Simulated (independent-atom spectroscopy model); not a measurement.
## La₂O₃: X-ray fluorescence

Material: La₂O₃, density 6.51 g/cm³ (nominal value). Simulated primary fluorescence of a thick homogeneous sample (Sherman equation, xraylib cascade cross sections); no secondary enhancement or detector response. Only a fixed set of main lines is modelled (Kα, Kβ; from Sc Lℓ, Lη, Lα, Lβ1-4,6,15, Lγ1-3; from Gd Mα and Mβ, which are rough), and Siegbahn partners within 80 eV are merged at their weighted mean. Lines under 1 keV or 0.3 % are left out.

Conditions: 12 keV photons, incidence 30°, take-off 60° from the surface.

```tsv
energy (keV)	assignment	relative intensity	depth (μm)
4.121	La Lℓ	3.2	2.4
4.529	La Lη	1.5	2.8
4.649	La Lα1,2	100.0	2.9
5.042	La Lβ1	63.9	3.3
5.062	La Lβ4	10.8	3.3
5.143	La Lβ3	16.9	3.4
5.212	La Lβ6	1.0	3.5
5.384	La Lβ2,15	20.1	3.6
5.792	La Lγ1	7.0	2.2
6.069	La Lγ2,3	3.6	1.9
```

The depth is the 1/e sampling depth of each line in this geometry.

No peak is listed for O: its lines are not excited, lie outside the range or fall under the cut.
